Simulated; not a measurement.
A run. Input:

Input:
```yaml
crystal:
  lattice:
    - [3.5567503375, 0.0, 0.0]
    - [-1.7783751687, 3.0802361472, 0.0]
    - [0.0, 0.0, 15.3351502608]
  atoms:
    - { symbol: Te, position: [0.3333333333, 0.6666666667, 0.6321017244] }
    - { symbol: Te, position: [0.6666666667, 0.3333333333, 0.3678982756] }
    - { symbol: Te, position: [0.6666666667, 0.3333333333, 0.1321017244] }
    - { symbol: Te, position: [0.3333333333, 0.6666666667, 0.8678982756] }
    - { symbol: Mo, position: [0.3333333333, 0.6666666667, 0.25] }
    - { symbol: Mo, position: [0.6666666667, 0.3333333333, 0.75] }
kpoints:
  mp_grid: { grid: [9, 9, 2] }
basis: { xc_grid: 2 }
hamiltonian:
  xc: pbe
  pseudopotentials: { kind: paw }
scf:
  occupations: { method: gaussian, width: 0.01 }
relax:
  f_tol: 0.01
  max_steps: 60
  cell: { stress_tol: 0.008 }
output: { eigenvalues: true }
```

Output (shortened):

```
Pseudopotential: Te, paw, valence charge 16
Pseudopotential: Mo, paw, valence charge 14
Functional definition: PBE
Crystal: 6 atoms, lattice volume = 168.006 Å³
Basis set: ecut = 420 eV, 3237 PW (Γ), exchange–correlation on 48×48×216 points (8 copies of the dense FFT grid, shifted against one another)
Bands: 56, of which v1, the nominal top of the filled ones, is band 46 counted from 1 (45 counted from 0)
Symmetry: 24 space group operations
Space group: P63/mmc (ITA 194), of the structure as read, at distance tolerance 5.5e-5 Å
k-points: 24 of 162
SCF iter   1: F=—  HF=-37833.472708 eV  |F-HF|=—  |Δ(HF+E_count)|=         —  Δρ=4.35e-3  dr2=1.93e-2  ethr=1.77e-3  ⟨swp⟩=7.6  Hψ=5200  notcnv=0
preconditioner: auto → Resta (q_TF=auto, 2.468 Å⁻¹)
SCF iter   2: F=—  HF=-37833.479799 eV  |F-HF|=—  |Δ(HF+E_count)|=   7.09e-3  Δρ=2.52e-3  dr2=5.47e-3  ethr=2.10e-5  ⟨swp⟩=3.0  Hψ=2264  notcnv=0  defer=72
SCF iter   3: F=—  HF=-37833.482622 eV  |F-HF|=—  |Δ(HF+E_count)|=   2.82e-3  Δρ=1.22e-3  dr2=3.07e-3  ethr=5.94e-6  ⟨swp⟩=2.0  Hψ=1788  notcnv=0  defer=72
SCF iter   4: F=—  HF=-37833.483120 eV  |F-HF|=—  |Δ(HF+E_count)|=   4.98e-4  Δρ=1.52e-4  dr2=6.20e-5  ethr=3.34e-6  ⟨swp⟩=2.0  Hψ=1775  notcnv=0  defer=72
SCF iter   5: F=—  HF=-37833.483153 eV  |F-HF|=—  |Δ(HF+E_count)|=   3.28e-5  Δρ=5.92e-5  dr2=1.36e-5  ethr=6.73e-8  ⟨swp⟩=2.0  Hψ=1683  notcnv=0  defer=72
SCF iter   6: F=—  HF=-37833.483159 eV  |F-HF|=—  |Δ(HF+E_count)|=   6.27e-6  Δρ=1.79e-5  dr2=1.08e-6  ethr=1.48e-8  ⟨swp⟩=2.0  Hψ=1646  notcnv=0  defer=72
SCF iter   7: F=-37833.483160 eV  HF=-37833.483160 eV  |F-HF|=9.10e-8  |Δ(HF+E_count)|=   8.62e-7  Δρ=5.40e-6  dr2=7.94e-8  ethr=1.09e-10  ⟨swp⟩=9.1  Hψ=5724  notcnv=0
SCF 1 converged in 7 iterations: F = -37833.483160 eV  dr2 = 7.94e-8
relax step   1: F+E_penalty+E_count = -37833.48316037 eV  Δ(F+E_penalty+E_count) = +0.000e0 eV  max|allowed force component| = 1.254e-3 eV/Å  Δτ_max = 0.0000 Å  P = +0.002 GPa  Ω = 168.006 Å³  (7 SCF iters, dr2 threshold 1.00e-7 eV, accepted)
Crystal: 6 atoms, lattice volume = 167.967 Å³
iter 1 solved again at ethr=2.09e-9 eV; its pass at ethr=3.10e-3 eV (dr2=1.92e-6 eV) is discarded
SCF iter   1: F=—  HF=-37833.483137 eV  |F-HF|=—  |Δ(HF+E_count)|=         —  Δρ=3.26e-5  dr2=2.11e-6  ethr=2.09e-9  ⟨swp⟩=3.0  Hψ=6113  notcnv=0
preconditioner: auto → Resta (q_TF=auto, 2.468 Å⁻¹)
SCF iter   2: F=—  HF=-37833.483163 eV  |F-HF|=—  |Δ(HF+E_count)|=   2.56e-5  Δρ=1.64e-5  dr2=8.21e-7  ethr=2.09e-9  ⟨swp⟩=2.0  Hψ=1641  notcnv=0
SCF iter   3: F=—  HF=-37833.483163 eV  |F-HF|=—  |Δ(HF+E_count)|=   3.82e-8  Δρ=1.04e-5  dr2=2.50e-7  ethr=8.93e-10  ⟨swp⟩=2.0  Hψ=1576  notcnv=0
SCF iter   4: F=—  HF=-37833.483163 eV  |F-HF|=—  |Δ(HF+E_count)|=   1.27e-9  Δρ=2.15e-6  dr2=2.06e-8  ethr=2.72e-10  ⟨swp⟩=2.0  Hψ=1676  notcnv=0
SCF iter   5: F=—  HF=-37833.483163 eV  |F-HF|=—  |Δ(HF+E_count)|=   7.79e-9  Δρ=7.86e-7  dr2=2.25e-9  ethr=2.24e-11  ⟨swp⟩=2.0  Hψ=1685  notcnv=0
SCF iter   6: F=—  HF=-37833.483163 eV  |F-HF|=—  |Δ(HF+E_count)|=   1.88e-9  Δρ=2.98e-7  dr2=3.96e-10  ethr=2.45e-12  ⟨swp⟩=2.1  Hψ=2038  notcnv=0
SCF iter   7: F=-37833.483163 eV  HF=-37833.483163 eV  |F-HF|=7.28e-12  |Δ(HF+E_count)|=  1.16e-10  Δρ=7.68e-8  dr2=1.60e-11  ethr=1.00e-12  ⟨swp⟩=5.0  Hψ=4079  notcnv=0
SCF 2 converged in 7 iterations: F = -37833.483163 eV  dr2 = 1.60e-11
relax step   2: F+E_penalty+E_count = -37833.48316262 eV  Δ(F+E_penalty+E_count) = -2.243e-6 eV  max|allowed force component| = 4.416e-3 eV/Å  Δτ_max = 0.0005 Å  P = -0.005 GPa  Ω = 167.967 Å³  energy of the carried Pulay correction = +6.580e-6 eV  (7 SCF …
Crystal: 6 atoms, lattice volume = 168.006 Å³
iter 1 solved again at ethr=1.77e-9 eV; its pass at ethr=3.10e-3 eV (dr2=1.63e-6 eV) is discarded
SCF iter   1: F=—  HF=-37833.483135 eV  |F-HF|=—  |Δ(HF+E_count)|=         —  Δρ=2.96e-5  dr2=1.74e-6  ethr=1.77e-9  ⟨swp⟩=3.0  Hψ=5896  notcnv=0
preconditioner: auto → Resta (q_TF=auto, 2.468 Å⁻¹)
SCF iter   2: F=—  HF=-37833.483161 eV  |F-HF|=—  |Δ(HF+E_count)|=   2.63e-5  Δρ=1.48e-5  dr2=6.96e-7  ethr=1.77e-9  ⟨swp⟩=2.0  Hψ=1628  notcnv=0
SCF iter   3: F=—  HF=-37833.483161 eV  |F-HF|=—  |Δ(HF+E_count)|=   6.58e-8  Δρ=9.72e-6  dr2=1.98e-7  ethr=7.56e-10  ⟨swp⟩=2.0  Hψ=1512  notcnv=0
SCF iter   4: F=—  HF=-37833.483161 eV  |F-HF|=—  |Δ(HF+E_count)|=   3.14e-8  Δρ=1.80e-6  dr2=7.70e-9  ethr=2.15e-10  ⟨swp⟩=2.0  Hψ=1675  notcnv=0
SCF iter   5: F=—  HF=-37833.483161 eV  |F-HF|=—  |Δ(HF+E_count)|=  1.38e-10  Δρ=5.21e-7  dr2=7.83e-10  ethr=8.37e-12  ⟨swp⟩=2.0  Hψ=1742  notcnv=0
SCF iter   6: F=—  HF=-37833.483161 eV  |F-HF|=—  |Δ(HF+E_count)|=  3.49e-10  Δρ=2.08e-7  dr2=2.16e-10  ethr=1.00e-12  ⟨swp⟩=2.0  Hψ=1775  notcnv=0
SCF iter   7: F=—  HF=-37833.483161 eV  |F-HF|=—  |Δ(HF+E_count)|=  6.55e-11  Δρ=5.71e-8  dr2=1.05e-11  ethr=1.00e-12  ⟨swp⟩=1.7  Hψ=1433  notcnv=0
SCF iter   8: F=-37833.483161 eV  HF=-37833.483161 eV  |F-HF|=7.28e-12  |Δ(HF+E_count)|=  2.18e-11  Δρ=1.94e-8  dr2=6.90e-13  ethr=1.00e-12  ⟨swp⟩=6.5  Hψ=5551  notcnv=0
SCF 3 converged in 8 iterations: F = -37833.483161 eV  dr2 = 6.90e-13
relax step   3: F+E_penalty+E_count = -37833.48316117 eV  Δ(F+E_penalty+E_count) = -7.933e-7 eV  max|allowed force component| = 4.854e-5 eV/Å  Δτ_max = 0.0000 Å  P = +0.001 GPa  Ω = 168.006 Å³  energy of the carried Pulay correction = -7.661e-9 eV  (8 SCF iters, accepted)
Crystal: 6 atoms, lattice volume = 168.006 Å³
iter 1 solved again at ethr=1.10e-7 eV; its pass at ethr=3.10e-3 eV (dr2=1.01e-4 eV) is discarded
SCF iter   1: F=—  HF=-37833.483137 eV  |F-HF|=—  |Δ(HF+E_count)|=         —  Δρ=5.15e-7  dr2=3.78e-10  ethr=1.10e-7  ⟨swp⟩=4.0  Hψ=9194  notcnv=0
preconditioner: auto → Resta (q_TF=auto, 2.468 Å⁻¹)
SCF iter   2: F=—  HF=-37833.483162 eV  |F-HF|=—  |Δ(HF+E_count)|=   2.52e-5  Δρ=3.31e-7  dr2=2.24e-10  ethr=1.00e-12  ⟨swp⟩=4.0  Hψ=3775  notcnv=0
SCF iter   3: F=—  HF=-37833.483162 eV  |F-HF|=—  |Δ(HF+E_count)|=  3.64e-11  Δρ=1.87e-7  dr2=3.74e-11  ethr=1.00e-12  ⟨swp⟩=1.0  Hψ=1344  notcnv=0
SCF iter   4: F=—  HF=-37833.483162 eV  |F-HF|=—  |Δ(HF+E_count)|=  7.28e-12  Δρ=1.33e-7  dr2=1.89e-11  ethr=1.00e-12  ⟨swp⟩=1.0  Hψ=1344  notcnv=0
SCF iter   5: F=—  HF=-37833.483162 eV  |F-HF|=—  |Δ(HF+E_count)|=  1.46e-11  Δρ=4.12e-8  dr2=1.92e-12  ethr=1.00e-12  ⟨swp⟩=1.0  Hψ=1344  notcnv=0
SCF iter   6: F=-37833.483162 eV  HF=-37833.483162 eV  |F-HF|=0.00e0  |Δ(HF+E_count)|=  7.28e-12  Δρ=1.60e-8  dr2=4.12e-13  ethr=1.00e-12  ⟨swp⟩=5.0  Hψ=4396  notcnv=0
SCF 4 converged in 6 iterations: F = -37833.483162 eV  dr2 = 4.12e-13
relax step   4: F+E_penalty+E_count = -37833.48316248 eV  Δ(F+E_penalty+E_count) = -1.314e-6 eV  max|allowed force component| = 4.788e-5 eV/Å  Δτ_max = 0.0000 Å  P = +0.001 GPa  Ω = 168.006 Å³  stress off target by 2.11e-3 GPa  SCF on the basis re-selected at …
basis re-selected at this cell: Δ(F+E_penalty+E_count) = -1.314e-6 eV, ΔP =  0.000 GPa vs the last step
the relaxation is at rest under the 24 symmetry operations that the run kept from its start: a minimum is not shown …
SCF converged after 6 iterations
Stability not checked: this state was not tested for a lower state beside it, because too few of the mixer's solves of this state at the end of the SCF gave a …
Free energy (F): -37833.483162 eV
Harris-Foulkes:  -37833.483162 eV  (|F-HF|=0.00e0)
Internal energy: -37833.483162 eV  (E = F + TS)
E sigma→0 (E₀):  -37833.483162 eV
Fermi energy:    11.007744 eV
--- Per-component energies (eV) ---
  E_band       = -1311.657860
  E_kinetic    = 1605.463167
  E_local      = -9263.432609  (includes V_loc(G=0)·N_el)
  E_nonlocal   = -952.869361
  E_hartree    = 4992.002898
  E_xc         = -864.037195
  E_vxc        = -874.527639  (∫ρ·V_xc dr)
  E_paw        = -25053.801302  (= ΣΔE_a)
  E_vpaw       = -1810.296477  (= ΣTr[D̂ρ^β])
  E_aug_tail   = -0.000658  (compensation charges beyond the density's cutoff)
  E_ewald      = -8296.808103
  E_smearing   =  0.000000  (= −TS)
  E_closure    =  0.000000  (closes the sum)
  Σ components = -37833.483162   (vs F -37833.483162, Δ=0.00e0)
  [band-id]    e_kinetic+e_local+e_nonlocal+2·e_hartree+e_vxc+e_vpaw+e_augmentation_tail = -1311.657781   (vs E_band -1311.657860, Δ=7.92e-5)
--- Forces (eV/Å), atoms counted from 1 ---
  atom   1  Te     0.00000000     0.00000000     0.00004788
  atom   2  Te     0.00000000     0.00000000    -0.00004788
  atom   3  Te     0.00000000     0.00000000     0.00004788
  atom   4  Te     0.00000000     0.00000000    -0.00004788
  atom   5  Mo     0.00000000     0.00000000     0.00000000
  atom   6  Mo     0.00000000     0.00000000     0.00000000
  max |Σ_I F_I| component: 1.50e-17 eV/Å
--- Stress (GPa, compression-positive) ---
       -0.000202       0.000000       0.000000
        0.000000      -0.000202       0.000000
        0.000000       0.000000       0.002114
  P = ⅓ Tr σ = 0.0006 GPa (0.006 kbar)
--- Band table (eV; the first three rows and the last of 24) ---
  k-point 0: bands = ["-50.2415", "-50.2415", "-26.0634", "-26.0634", "-26.0634", "-26.0634", "-26.0532", "-26.0532", "-26.0532", "-26.0532", "-25.9961", "-25.9961", "-25.9959", "-25.9959", "-25.9856", "-25.9856", "-25.9855", "-25.9855", "-25.9727", …
  k-point 1: bands = ["-50.2415", "-50.2415", "-26.0634", "-26.0634", "-26.0634", "-26.0634", "-26.0532", "-26.0532", "-26.0532", "-26.0532", "-25.9960", "-25.9960", "-25.9960", "-25.9960", "-25.9856", "-25.9856", "-25.9856", "-25.9856", "-25.9725", …
  k-point 2: bands = ["-50.2406", "-50.2406", "-26.0623", "-26.0623", "-26.0609", "-26.0609", "-26.0549", "-26.0548", "-26.0510", "-26.0510", "-25.9970", "-25.9969", "-25.9965", "-25.9964", "-25.9886", "-25.9885", "-25.9859", "-25.9857", "-25.9717", …
  k-point 23: bands = ["-50.2327", "-50.2327", "-26.0658", "-26.0658", "-26.0467", "-26.0467", "-26.0427", "-26.0427", "-26.0422", "-26.0422", "-26.0142", "-26.0142", "-26.0037", "-26.0037", "-25.9907", "-25.9907", "-25.9906", "-25.9906", "-25.9662", …
--- Relaxed structure (3 steps of the walk, 2 accepted, 1 SCFs on fresh bases) ---
  F+E_penalty+E_count = -37833.48316248 eV   max|allowed force component| = 4.788e-5 eV/Å   (the final SCF, on the basis selected at the relaxed cell)
  cell:  # Å, volume = 168.0057 Å³
    - [3.5565969909028, -2.8866233718826295e-11, 0.0]
    - [-1.7782984954264012, 3.080103345159549, 0.0]
    - [0.0, 0.0, 15.336419411948121]
  atoms:
    - { symbol: Te, position: [0.33333333333333337, 0.6666666666666666, 0.6321011387751759] }
    - { symbol: Te, position: [0.6666666666666665, 0.3333333333333333, 0.36789886122482396] }
    - { symbol: Te, position: [0.6666666666666665, 0.3333333333333333, 0.13210113877517599] }
    - { symbol: Te, position: [0.33333333333333337, 0.6666666666666666, 0.8678988612248238] }
    - { symbol: Mo, position: [0.33333333333333337, 0.6666666666666666, 0.24999999999999997] }
    - { symbol: Mo, position: [0.6666666666666665, 0.3333333333333333, 0.75] }
```

Cost: about 60 core-seconds (a rough figure) on shared cores.

Space group P6_3/mmc. The cell was relaxed with PBE under the symmetry of its start. No spin polarisation was allowed. A crystal of weakly bound layers computed without a dispersion correction: the cell and the soft elastic constants depend strongly on that. Scalar-relativistic: spin–orbit coupling is off unless named, which matters more the heavier the elements.

Potentials: the later of the program's two PAW sets.

The program is a plane-wave DFT code.
